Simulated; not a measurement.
CuI (zincblende), relaxed with r2SCAN, was run in a plane-wave code under altered settings. All numbers are computed, without spin polarisation but where a row says otherwise.

```
CELL_PARAMETERS angstrom
0.00000 3.01203 3.01203
3.01203 0.00000 3.01203
3.01203 3.01203 0.00000
ATOMIC_POSITIONS crystal
Cu 0.00000 0.00000 0.00000
I 0.25000 0.25000 0.25000
```

The base run's other keys:
```yaml
kpoints:
  mp_grid: { grid: [6, 6, 6] }
hamiltonian:
  xc: pbe
scf:
  occupations: { method: fixed }
  n_extra_bands: 4
```

It takes 6 iterations with 1067 plane waves at 420 eV and 16 k points, and leaves a mean stress of +1.16 GPa. The gap over this mesh is 1.172 eV. It ran on 4 threads of Arm Neoverse N1, with other jobs on the host.

Outcomes, with energy and stress as changes against the base:
```tsv
setting	outcome	ΔF (meV/atom)	Δ mean stress (GPa)	gap on the mesh (eV)	iterations	wall time
scf.mixing.preconditioner: none	converged	0.0	0.00	1.172	6	1 s
scf.occupations: gaussian 0.2	converged	0.0	0.00	1.172	6	1 s
scf.n_extra_bands: 1	converged	0.0	0.00	1.172	6	0.94 s
basis.xc_grid: 3	converged	0.0	0.00	1.172	6	1.1 s
scf.mixing.preconditioner: resta	converged	0.0	0.00	1.172	8	1.2 s
basis.ecutwfc: 900	converged	-2.6	0.00	1.174	6	2.2 s
scf.occupations: cold 0.001	converged	0.0	0.00	1.172	6	1.1 s
basis.ecutwfc: 250	converged, warned	+1631	+0.11	1.509	7	0.77 s
basis.ecutwfc: 300	converged, warned	+153	+0.28	1.222	7	0.84 s
scf.mixing.ndim: 1	not converged	–	–	–	78	5.9 s
crystal.symmetry.detect: false	converged	0.0	0.00	1.172	6	4.8 s
scf.occupations: fermi_dirac 0.5	converged	-35	+0.65	1.232	8	1.4 s
hamiltonian.xc: b3pw	refused	–	–	–	–	0.03 s
```
A dash marks a value that wasn't obtained or can't be compared. Stress is positive in compression. The base took 1.4 s.

- basis.ecutwfc: 900. 3383 plane waves in place of 1067. The free energy moves by -2.6 meV an atom, the mean stress by 0.00 GPa and the gap on the mesh by +0.001 eV (to 1.174). The base cutoff was converged to that degree.
- basis.ecutwfc: 250. 531 plane waves in place of 1067. The free energy moves by +1631 meV an atom, the mean stress by +0.11 GPa and the gap on the mesh by +0.337 eV (to 1.509). The basis is too small: these are errors of the cutoff. Warned: cutoff below recommended.
- basis.ecutwfc: 300. 645 plane waves in place of 1067. The free energy moves by +153 meV an atom, the mean stress by +0.28 GPa and the gap on the mesh by +0.050 eV (to 1.222). The basis is too small: these are errors of the cutoff. Warned: cutoff below recommended.
- scf.mixing.ndim: 1. No converged result was reached. It stopped after 78 iterations; the base needs 6. Error: did not converge after 78 iterations: dr2 = 4.25e-5 (threshold 1.00e-7), under the density mixer `msr1`, which `scf.mixing.algorithm: auto` chose by the deck's other keys (type `scf.mixing.algorithm: msr1` to keep it) […]
- scf.occupations: fermi_dirac 0.5. The free energy moves by -35 meV an atom, the mean stress by +0.65 GPa and the gap on the mesh by +0.060 eV (to 1.232). The term −TS is -155 meV an atom. A width of 0.5 eV moves electrons across a gap of 1.17 eV: this is no longer the ground state.
- hamiltonian.xc: b3pw. The program doesn't start. Error: YAML parse error: line 12 column 7: hamiltonian.xc: unknown variant `b3pw`, expected one of […]

Within 1 meV an atom, 0.1 GPa and 0.005 eV of the base stay: scf.mixing.preconditioner: none; scf.occupations: gaussian 0.2; scf.n_extra_bands: 1; basis.xc_grid: 3; scf.mixing.preconditioner: resta; scf.occupations: cold 0.001; crystal.symmetry.detect: false.

Spin-orbit coupling is left out, which matters wherever the heavy atoms make up the band edges.
